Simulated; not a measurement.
Ce:
```cif
data_Ce
_chemical_formula_sum 'Ce1'
_space_group_name_H-M_alt 'P 1'
_space_group_IT_number 1
_cell_length_a 3.19182
_cell_length_b 3.19182
_cell_length_c 3.19702
_cell_angle_alpha 60.009
_cell_angle_beta 119.991
_cell_angle_gamma 119.901
loop_
_space_group_symop_operation_xyz
  'x, y, z'
loop_
_atom_site_label
_atom_site_type_symbol
_atom_site_fract_x
_atom_site_fract_y
_atom_site_fract_z
_atom_site_occupancy
Ce1 Ce 0.00000 0.00000 0.50000 1
```

Relaxed with LDA.

Problem. Which orbitals make up the states near the Fermi level in DFT-LDA with PAW potentials?

Solution. Within 0.5 eV of the Fermi level: Ce 4f 82 %, Ce 5d 14 %. Projections are on Löwdin-orthogonalised atomic valence shells; empty p or d shells of many metals are not among them.

Problem. Tabulate the density of states.

Solution. States/eV per cell of 1 atom, in 0.25 eV bins, energy from the Fermi level.

```
E (eV)  total  Ce 4f  Ce 5d  Ce 6s
------  -----  -----  -----  -----
-3.60    0.00   0.00   0.00   0.00
-3.35    0.07   0.00   0.07   0.00
-3.10    0.17   0.00   0.15   0.00
-2.85    0.28   0.01   0.25   0.01
-2.60    0.47   0.02   0.42   0.01
-2.35    0.65   0.05   0.56   0.02
-2.10    1.00   0.09   0.81   0.04
-1.85    1.39   0.17   1.06   0.07
-1.60    2.09   0.33   1.50   0.12
-1.35    2.01   0.44   1.32   0.12
-1.10    1.29   0.36   0.77   0.08
-0.85    1.26   0.46   0.67   0.06
-0.60    2.35   1.11   1.04   0.08
-0.35    1.73   0.94   0.64   0.06
-0.10    1.31   0.81   0.37   0.06
0.15     3.91   3.09   0.58   0.14
0.40     8.31   7.77   0.42   0.05
0.65    11.76  10.88   0.77   0.03
0.90    11.62  10.59   0.79   0.12
1.15    12.18  11.47   0.60   0.06
```

Space group C2/m (nearly fcc (Cu type)). The cell lies within 0.08 Å of space group Fm-3m (fcc (Cu type)), so the lower symmetry may be a remainder of the relaxation. The cell keeps a stress of up to 0.2 GPa. Symmetry was held in the LDA relaxation. The run is not spin-polarised. The 4f shell is in the valence. No Hubbard U is applied. Scalar-relativistic: spin–orbit coupling is off unless named, which matters more the heavier the elements.

Potentials: the later of the program's two PAW sets.
